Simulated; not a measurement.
Input and command of a plane-wave DFT calculation:

```yaml
crystal:
  lattice:
    - [1.4559842647, 0.8406129071, 5.0696272148]
    - [-1.4559842647, 0.8406129071, 5.0696272148]
    - [0.0, -1.6812258143, 5.0696272148]
  atoms:
    - { symbol: Mn, position: [1.0, 0.0, 0.0], spin: 4.09 }
    - { symbol: O, position: [0.2708272063, 0.2708272063, 0.2708272063], spin: 0.12 }
    - { symbol: O, position: [0.7291727937, 0.7291727937, 0.7291727937], spin: 0.12 }
    - { symbol: Ca, position: [0.5000000001, 0.5000000001, 0.5000000001] }
basis:
  ecutwfc: 420
kpoints:
  mp_grid: { grid: [6, 6, 6] }
hamiltonian:
  xc: pbe
  dispersion: d3bj
  hubbard: { sites: [{ species: Mn, l: d, u_eff: 3.9 }] }
scf:
  occupations: { method: gaussian, width: 0.1 }
output:
  forces: true
  stress: true
  eigenvalues: true
  populations: true
magnetization:
  spin_polarized: true
relax:
  adjacent_minimum: "off"
  f_tol: 0.0325
  max_steps: 70
  cell: { stress_tol: 0.24 }
```

```bash
dft run input.yaml --threads 2 --pin off --max-ram 5120MiB --backend cpu --events-out ev --progress --plain --runs-dir out
```

Processor: Intel(R) Xeon(R) Processor @ 2.50GHz (Skylake/Cascade Lake), 2 threads, on a host shared with other jobs.

Problem. How long does it run, and how much memory does it take?

Solution. About 57 s on 2 threads of Intel(R) Xeon(R) Processor @ 2.50GHz (Skylake/Cascade Lake) (shared host), peak memory 0.46 GiB. It solves 25 bands at 32 k points (the mesh reduced by symmetry) with about 1001 plane waves (on the last cell), in 70 SCF iterations over 10 ionic steps.